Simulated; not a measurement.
BaS$_{2}$, in the lowest of the structures calculated here: C2/c (No. 15), mS12; a = 9.3158 Å, b = 4.8074 Å, c = 9.0921 Å, α = γ = 90.00°, β = 117.98°; Ba 4e (0.000, 0.140, 0.750); S 8f (0.161, 0.644, 0.021). Method: PBE (plane waves to 420 eV, PAW, scalar-relativistic). Element references, the lowest calculated here: Ba (Im-3m), S (Fddd).

Total energies (eV/atom, σ → 0; comparable only within this code, potentials and settings):

```
phase          E (eV/atom)
-------------  -----------
BaS2 (C2/c)      -2586.011
Ba (Im-3m)       -5949.540
S (Fddd)          -902.059
BaS (Fm-3m)      -3427.932
BaS3 (P-42₁m)    -2165.018
```

Question: What is the formation energy of this C2/c form of BaS2 from the elements?

Answer: E_f = -2586.011 − [1 × (-5949.540) + 2 × (-902.059)] / 3 = -1.46 eV/atom (-4.4 eV per formula unit).

Question: Is it stable against the other phases calculated?

Answer: Yes: the most favourable decomposition, BaS2 → 0.5 BaS + 0.5 BaS3 (BaS Fm-3m, BaS3 P-42₁m), costs 0.02 eV/atom.

Question: Over what range of chemical potentials is BaS2 stable among the phases calculated here? Give the corners of its window as Δμ = μ − μ(element).

Answer: 
```tsv
in equilibrium with	Δμ(Ba) (eV)	Δμ(S) (eV)
S	-4.38	0.00
BaS	-4.15	-0.11
```

At every corner Σ nΔμ equals the formation energy, about -4.4 eV per formula unit; the corners carry the error of several atoms' energies, a few 0.01 eV.

Hull of the energies calculated here, no anion corrections, zero temperature, no zero-point energy; an uncalculated phase could lie lower. Values are rounded to 0.01 eV/atom. The compounds carry no spin polarisation.
